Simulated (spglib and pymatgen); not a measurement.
Space group I4/mmm (No. 139); a = b = 3.8814 Å, c = 9.9482 Å, α = β = γ = 90.00°

```csv
atom,site,symmetry,x,y,z
Lu,2a,4/mmm,0.0000,0.0000,0.0000
Co,4d,-4m2,0.0000,0.5000,0.2500
Ge,4e,4mm,0.0000,0.0000,0.3739
```

**Question.** How many optical modes are there at Γ, of which symmetry, and which show in IR and Raman spectra?

**Answer.** Point group 4/mmm, 5 atoms in the primitive cell, 15 modes. Γ = A1g + B1g + 2Eg + 3A2u + 3Eu. Acoustic: A2u + Eu. IR active: 2A2u + 2Eu. Raman active: A1g + B1g + 2Eg. Silent: none. (Labels as in phonopy's character tables, standard setting.)

Structure: Materials Project mp-571552, relaxed with DFT. By spglib and pymatgen, symprec 0.01 Å.
